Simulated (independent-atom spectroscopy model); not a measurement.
X-ray reflectivity of Bi₂Se₃ / CeO₂ / WO₃ / MoS₂ / GaN

Model calculation of the specular X-ray reflectivity by Parratt recursion with Névot-Croce roughness and Henke factors; no beam divergence or background; θ is the grazing angle of incidence, not 2θ. Photon energy 8047.8 eV; layers from the top.

| layer | density (g/cm³) | thickness (nm) | roughness of its top (nm) |
| --- | --- | --- | --- |
| Bi₂Se₃ | 6.69 | 5.28 | 0.33 |
| CeO₂ | 6.21 | 12.6 | 0.45 |
| WO₃ | 6.72 | 25.5 | 0.29 |
| MoS₂ | 5.02 | 25.6 | 0.37 |
| GaN | 6.15 | substrate | 0.79 |

(θ (°), log₁₀ R): (0.060, -0.01), (0.070, -0.02), (0.080, -0.02), (0.090, -0.02), (0.100, -0.02), (0.110, -0.03), (0.120, -0.03), (0.130, -0.03), (0.140, -0.04), (0.150, -0.04), (0.160, -0.04), (0.170, -0.05), (0.180, -0.05), (0.190, -0.06), (0.200, -0.06), (0.210, -0.07), (0.220, -0.07), (0.230, -0.08), (0.240, -0.09), (0.250, -0.09), (0.260, -0.10), (0.270, -0.12), (0.280, -0.13), (0.290, -0.15), (0.300, -0.18), (0.310, -0.21), (0.320, -0.27), (0.330, -0.36), (0.340, -0.50), (0.350, -0.59), (0.360, -0.66), (0.370, -0.70), (0.380, -0.80), (0.390, -0.95), (0.400, -1.02), (0.410, -1.03), (0.420, -1.10), (0.430, -1.25), (0.440, -1.39), (0.450, -1.45), (0.460, -1.51), (0.470, -1.58), (0.480, -1.60), (0.490, -1.58), (0.500, -1.59), (0.510, -1.69), (0.520, -1.83), (0.530, -1.89), (0.540, -1.84), (0.550, -1.79)

The reflectivity stays below one half from 0.33° on. Away from its ends the grid shows 2 minima deeper than 0.02 in log₁₀ R, and log₁₀ R is -1.8 at 0.55°.
